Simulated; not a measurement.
What DFT gives for ScAu2

```yaml
crystal:
  lattice:
    - [0.00000, 4.13434, 0.00000]
    - [4.13434, 0.00000, 0.00000]
    - [2.06717, 2.06717, -4.91774]
  atoms:
    - { symbol: Au, position: [0.75000, 0.25000, 0.50000] }
    - { symbol: Au, position: [0.25000, 0.75000, 0.50000] }
    - { symbol: Sc, position: [0.00000, 0.00000, 0.00000] }
```

The numbers come from plane-wave PAW DFT: r2SCAN, no spin polarisation, 500 eV, 9×9×9 Γ-centred k points, fermi-dirac occupations (width 0.1 eV). Nothing was relaxed.

**Contacts.** Au–Au at 2.92 Å: least valence density 0.28 e/Å³ and ELF 0.24 there. Au–Sc at 3.21 Å: least valence density 0.12 e/Å³ and ELF 0.11 there. Both are smooth PAW fields, read partly inside the augmentation spheres.
**Stress.** The pressure is -14.2 GPa (compression positive), so with the atoms held at these fractions the cell would first shrink. The principal stresses -17.7, -12.4, -12.4 GPa differ, so its shape would change too.
**Charges.** Bader charges in e: Sc +1.57, Au -0.79. In the mean Sc gives up most and Au takes most.
**Electronic structure.** It is a metal, with about 3.1 states/eV a cell as the mean within 0.25 eV of the Fermi level, mostly Sc d (63 %).

Origin: a known structure type with other elements, at an estimated volume, so it need not be a known compound.

Time and hardware: the run behind this (3 atoms in its input) took 56 s of wall time on one thread (processor not recorded). Launch command: `dft run input.yaml --threads 1 --pin off --max-ram 2560MiB --backend cpu --events-out ev --progress --plain --runs-dir out`. The program was a development build.
